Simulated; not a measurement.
input.yaml

```yaml
crystal:
  lattice:
    - [4.4478859734, 0.0, 0.0]
    - [0.0, 4.4478859734, 0.0]
    - [0.0, 0.0, 4.4478859734]
  atoms:
    - { symbol: Na, position: [0.0, 0.5, 0.5] }
    - { symbol: Na, position: [0.5, 0.0, 0.5] }
    - { symbol: Na, position: [0.5, 0.5, 0.0] }
    - { symbol: B, position: [0.0, 0.0, 0.0] }
basis:
  ecutwfc: 420
kpoints:
  mp_grid: { grid: [10, 10, 10] }
hamiltonian:
  xc: pbesol
scf:
  occupations: { method: gaussian, width: 0.1 }
output:
  forces: true
  stress: true
  eigenvalues: true
```

Launched with
```bash
dft run input.yaml --threads 1 --pin off --max-ram 1331MiB --backend cpu --events-out ev --progress --plain --runs-dir out
```

Level of theory: DFT PBEsol, scalar-relativistic, plane waves, PAW.

From the run's log, abridged (iterations and final results):

```
SCF iter   1: F=—  HF=-4576.741988 eV  |F-HF|=—  |Δ(HF+E_count)|=         —  Δρ=3.47e-3  dr2=9.70e-3  ethr=1.77e-3  ⟨swp⟩=4.7  Hψ=4229  notcnv=0
SCF iter   2: F=—  HF=-4576.737018 eV  |F-HF|=—  |Δ(HF+E_count)|=   4.97e-3  Δρ=1.52e-3  dr2=3.46e-3  ethr=3.23e-5  ⟨swp⟩=2.5  Hψ=2349  notcnv=0
SCF iter   3: F=—  HF=-4576.736271 eV  |F-HF|=—  |Δ(HF+E_count)|=   7.47e-4  Δρ=6.12e-4  dr2=9.53e-4  ethr=1.15e-5  ⟨swp⟩=2.4  Hψ=1548  notcnv=0
SCF iter   4: F=—  HF=-4576.736090 eV  |F-HF|=—  |Δ(HF+E_count)|=   1.81e-4  Δρ=1.39e-4  dr2=3.44e-5  ethr=3.18e-6  ⟨swp⟩=1.4  Hψ=1083  notcnv=0
SCF iter   5: F=—  HF=-4576.736067 eV  |F-HF|=—  |Δ(HF+E_count)|=   2.26e-5  Δρ=3.51e-5  dr2=1.28e-6  ethr=1.15e-7  ⟨swp⟩=2.0  Hψ=1231  notcnv=0
SCF iter   6: F=—  HF=-4576.736068 eV  |F-HF|=—  |Δ(HF+E_count)|=   3.82e-7  Δρ=9.91e-6  dr2=1.43e-7  ethr=4.26e-9  ⟨swp⟩=2.0  Hψ=1232  notcnv=0
SCF iter   7: F=-4576.736068 eV  HF=-4576.736068 eV  |F-HF|=2.07e-10  |Δ(HF+E_count)|=   1.27e-8  Δρ=1.89e-6  dr2=1.93e-9  ethr=3.33e-10  ⟨swp⟩=4.0  Hψ=3179  notcnv=0
SCF 1 converged in 7 iterations: F = -4576.736068 eV  dr2 = 1.93e-9
SCF converged after 7 iterations
Free energy (F): -4576.736068 eV
Harris-Foulkes:  -4576.736068 eV  (|F-HF|=2.07e-10)
Internal energy: -4576.728498 eV  (E = F + TS)
E sigma→0 (E₀):  -4576.732283 eV
Entropy (-TS):   -0.007570 eV (-1.892 meV/atom)
Fermi energy:    3.426327 eV
--- Per-component energies (eV) ---
  E_band       = -666.775245
  E_kinetic    = 398.061136
  E_local      = -4055.422634  (includes V_loc(G=0)·N_el)
  E_nonlocal   = 362.443565
  E_hartree    = 1463.911724
  E_xc         = -142.192504
  E_vxc        = -180.606942  (∫ρ·V_xc dr)
  E_paw        = -835.315258  (= ΣΔE_a)
  E_vpaw       = -119.074151  (= ΣTr[D̂ρ^β])
  E_aug_tail   = -0.000108  (compensation charges beyond the density's cutoff)
  E_ewald      = -1768.393209
  E_core_change = 0.178792  (= ΣΔE_core)
  E_smearing   = -0.007570  (= −TS)
--- Forces (eV/Å), atoms counted from 1 ---
  atom   1  Na     0.00000000     0.00000000     0.00000000
  atom   2  Na     0.00000000     0.00000000     0.00000000
  atom   3  Na     0.00000000     0.00000000     0.00000000
  atom   4  B      0.00000000     0.00000000     0.00000000
--- Stress (GPa, compression-positive) ---
       -0.492380       0.000000       0.000000
        0.000000      -0.492380       0.000000
        0.000000       0.000000      -0.492380
  P = ⅓ Tr σ = -0.4924 GPa (-4.924 kbar)
--- Band table (eV; the first three rows and the last of 56) ---
  k-point 0: bands = ["-48.9329", "-48.9131", "-48.9131", "-21.1167", "-21.1167", "-21.1167", "-20.9647", "-20.9647", "-20.9647", "-20.9568", "-20.9568", "-20.9568", "-2.8489", "3.1287", "3.8973", "3.8973", "3.8973", "7.6135", "7.6135"]
  k-point 1: bands = ["-48.9325", "-48.9136", "-48.9131", "-21.1154", "-21.1154", "-21.1146", "-20.9653", "-20.9653", "-20.9650", "-20.9597", "-20.9575", "-20.9575", "-2.7984", "2.7786", "3.9258", "3.9258", "4.0730", "7.6736", "7.8746"]
  k-point 2: bands = ["-48.9313", "-48.9148", "-48.9131", "-21.1117", "-21.1117", "-21.1087", "-20.9677", "-20.9676", "-20.9676", "-20.9656", "-20.9588", "-20.9588", "-2.6550", "2.1173", "4.0042", "4.0042", "4.3756", "7.8438", "7.9475"]
  k-point 55: bands = ["-48.9196", "-48.9196", "-48.9196", "-21.2042", "-21.0355", "-21.0355", "-21.0355", "-21.0296", "-21.0296", "-20.9230", "-20.9230", "-20.9230", "-1.3395", "2.7209", "2.7209", "2.7209", "4.3838", "5.8194", "5.8194"]
```

The run converged.

The PBEsol single point behind this (4 atoms in its input) took 3.5 s (wall time) on one thread (processor not recorded). The program was a development build.
